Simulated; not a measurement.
TaS2 in space group P6_3/mmc (No. 194; Ta on 2b, S on 4f) at seven volumes, LDA in a plane-wave PAW code, shape and atoms relaxed at each. One row is withheld.

| V (Å³/atom) | P (GPa) |
|---|---|
| 16.227 | 6.78 |
| 16.761 | 3.89 |
| 17.296 | 1.61 |
| 17.831 | 0.00 |
| 18.366 | ? |
| 18.901 | -1.63 |
| 19.436 | -1.98 |

Task: Fit the shown pressures and predict the withheld one.

Result: P = (3/2)B₀(x^(7/2) − x^(5/2))[1 + (3/4)(B′ − 4)(x − 1)] with x = (V₀/V)^(2/3). Least squares on the six rows gives V₀ = 17.856 Å³/atom, B₀ = 41.9 GPa, B′ = 12.19. At V = 18.366, x = 0.9814 and P = -0.99 GPa. The run itself gave -0.98 GPa.

The first step of the workflow began from a Materials Project structure, measured or hypothetical; the Crystallography Open Database files this formula in space group No. 194, but the cells were not matched. This is the 2H polytype, the stable one at ambient conditions; the 1T polytype (space group No. 164) is metastable there. Symmetry was held in the LDA relaxation; its stability against distortions is not shown here. The run is not spin-polarised. A crystal of weakly bound layers computed without a dispersion correction: the cell and the soft elastic constants depend strongly on that. Scalar-relativistic: spin–orbit coupling is off unless named, which matters more the heavier the elements.

Potentials: the later of the program's two PAW sets.
